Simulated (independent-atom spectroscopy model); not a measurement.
# Ion backscattering of Cs₃LiF₄

Material: Cs₃LiF₄, density 4.513 g/cm³ (from a DFT-relaxed cell). Simulated ion backscattering from a thin film (Rutherford cross sections with L'Ecuyer screening, mean atomic weights, no energy loss or resonances); ideal resolution, and atoms about as light as the ion give no peak.

Conditions: 2 MeV ⁴He ions, scattering angle 150°.

```tsv
energy (keV)	assignment	relative intensity	kinematic factor	cross section (b/sr)
169	Li	0.049	0.0844	0.00652
900	F	3.3	0.4498	0.111
1787	Cs	100.0	0.8937	4.45
```

**Question.** How do the shares of the listed intensity compare with the atomic fractions?

**Answer.** Cs: 96.7 % of the intensity, 37.5 % of the atoms; F: 3.2 % of the intensity, 50.0 % of the atoms; Li: 0.0 % of the intensity, 12.5 % of the atoms. The Rutherford cross section grows roughly as Z².
